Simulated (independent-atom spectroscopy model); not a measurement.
## Li₃V₄FeO₁₂: ion backscattering

Material: Li₃V₄FeO₁₂, density 3.244 g/cm³ (from a DFT-relaxed cell). Calculated for a thin film: kinematic factor at the mean atomic weight, Rutherford cross section in the laboratory frame with L'Ecuyer screening, area = atoms × cross section. Energy loss, isotope splitting and nuclear resonances are left out, resolution is ideal, and atoms about as light as the ion give no peak.

Conditions: 1.5 MeV ⁴He ions, scattering angle 150°.

```
energy (keV)  assignment  relative intensity  kinematic factor  cross section (b/sr)
         127          Li                0.63            0.0844                0.0116
         577           O                32.9            0.3848                 0.151
        1118           V               100.0            0.7454                  1.38
        1147          Fe                32.0            0.7649                  1.76
```

**Question.** How do the shares of the listed intensity compare with the atomic fractions?

**Answer.** V: 60.4 % of the intensity, 20.0 % of the atoms; O: 19.9 % of the intensity, 60.0 % of the atoms; Fe: 19.3 % of the intensity, 5.0 % of the atoms; Li: 0.4 % of the intensity, 15.0 % of the atoms. The Rutherford cross section grows roughly as Z².
